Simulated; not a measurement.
CeN:
```
CELL_PARAMETERS angstrom
      0.00000     2.49464     2.49464
      2.49464     0.00000     2.49464
      2.49464     2.49464     0.00000
ATOMIC_POSITIONS crystal
  Ce 0.00000 0.00000 0.00000
  N  0.50000 0.50000 0.50000
```

Relaxed with PBEsol.

Problem. Map the electron localisation function on the plane through (0.000, 0.000, 0.000) spanned by u = [1, 0, 0] and v = [0, 1, -1] in lattice vectors, from the unnamed program at the PBEsol level (PAW).

Solution. x is the fraction of u, y of v (the angle between them is 90°; rows are the nearest grid lines); atoms in the plane: Ce at (0.00, 0.00), N at (0.50, 0.50).
```
y \ x   0.000  0.111  0.167  0.278  0.389  0.444  0.556  0.611  0.722  0.833  0.889   1.00
------  -----  -----  -----  -----  -----  -----  -----  -----  -----  -----  -----  -----
1.00    0.000  0.561  0.858  0.740  0.118  0.069  0.069  0.118  0.740  0.858  0.561  0.000
0.944   0.032  0.674  0.865  0.698  0.117  0.084  0.084  0.117  0.698  0.865  0.674  0.032
0.833   0.858  0.870  0.832  0.341  0.193  0.320  0.320  0.193  0.341  0.832  0.870  0.858
0.778   0.877  0.815  0.664  0.206  0.406  0.595  0.595  0.406  0.206  0.664  0.815  0.877
0.667   0.363  0.228  0.172  0.450  0.804  0.814  0.814  0.804  0.450  0.172  0.228  0.363
0.611   0.120  0.124  0.193  0.681  0.792  0.700  0.700  0.792  0.681  0.193  0.124  0.120
0.556   0.069  0.143  0.321  0.780  0.698  0.380  0.380  0.698  0.780  0.321  0.143  0.069
0.444   0.069  0.143  0.321  0.780  0.698  0.380  0.380  0.698  0.780  0.321  0.143  0.069
0.389   0.120  0.124  0.193  0.681  0.792  0.700  0.700  0.792  0.681  0.193  0.124  0.120
0.333   0.363  0.228  0.172  0.450  0.804  0.814  0.814  0.804  0.450  0.172  0.228  0.363
0.222   0.877  0.815  0.664  0.206  0.406  0.595  0.595  0.406  0.206  0.664  0.815  0.877
0.167   0.858  0.870  0.832  0.341  0.193  0.320  0.320  0.193  0.341  0.832  0.870  0.858
0.0556  0.032  0.674  0.865  0.698  0.117  0.084  0.084  0.117  0.698  0.865  0.674  0.032
0.000   0.000  0.561  0.858  0.740  0.118  0.069  0.069  0.118  0.740  0.858  0.561  0.000
```

The density is the valence pseudo-density with augmentation charge, so density and ELF within about 1 Å of a nucleus are not all-electron values.

Space group Fm-3m (rock salt). The workflow started from an entry of the Crystallography Open Database (COD). Whether it is the stable phase at ambient conditions was not checked. Symmetry was held in the PBEsol relaxation; its stability against distortions is not shown here. The workflow began spin-polarised and lost its moments. The cell computed holds one magnetic atom, so no antiferromagnetic order was within reach. The 4f shell is in the valence. No Hubbard U is applied. Spin–orbit coupling is left out wherever it is not named.

Potentials: the later of the program's two PAW sets.
